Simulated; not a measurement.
B$_{6}$As:
```
B6As
1.0
    3.06137     1.76748     3.94788
   -3.06137     1.76748     3.94788
    0.00000    -3.53497     3.94788
B As
12 2
Cartesian
  0.00000  -1.09226   1.40550
  0.00000   1.09226  10.43815
  0.94592   0.54613   1.40550
 -0.94592  -0.54613  10.43815
 -0.94592   0.54613   1.40550
  0.94592  -0.54613  10.43815
  1.68133  -0.97072   7.56487
 -1.68133   0.97072   4.27878
  0.00000   1.94143   7.56487
  0.00000  -1.94143   4.27878
 -1.68133  -0.97072   7.56487
  1.68133   0.97072   4.27878
  0.00000   0.00000   7.11563
  0.00000   0.00000   4.72801
```

x, y and z are the axes in which the lattice vectors are written.

### Question
Give the high-frequency dielectric tensor and the Born effective charge tensors of the independent atoms from DFPT, DFT-PBEsol with PAW potentials.

### Answer

ε∞:
```
7.67  0.00  0.00
0.00  7.67  0.00
0.00  0.00  7.90
```
Z* of atom 1 (B), rows: field, columns: displacement, in e:
```
-0.33   0.00   0.00
 0.00   0.03  -0.25
 0.00  -0.36  -0.04
```
Z* of atom 7 (B), rows: field, columns: displacement, in e:
```
 0.11  -0.41   0.11
-0.41  -0.36  -0.06
 0.31  -0.18  -0.38
```
Z* of atom 13 (As), rows: field, columns: displacement, in e:
```
0.84  0.00  0.00
0.00  0.84  0.00
0.00  0.00  1.28
```

Space group R-3m. The first step of the workflow began from a Materials Project structure, measured or hypothetical; the Crystallography Open Database copy checked does not list it. Whether it is the stable phase at ambient conditions was not checked. The PBEsol relaxation kept the symmetry of its start; phonons on a q-mesh show no instability. Spin–orbit coupling is left out wherever it is not named.

Potentials: the later of the program's two PAW sets.
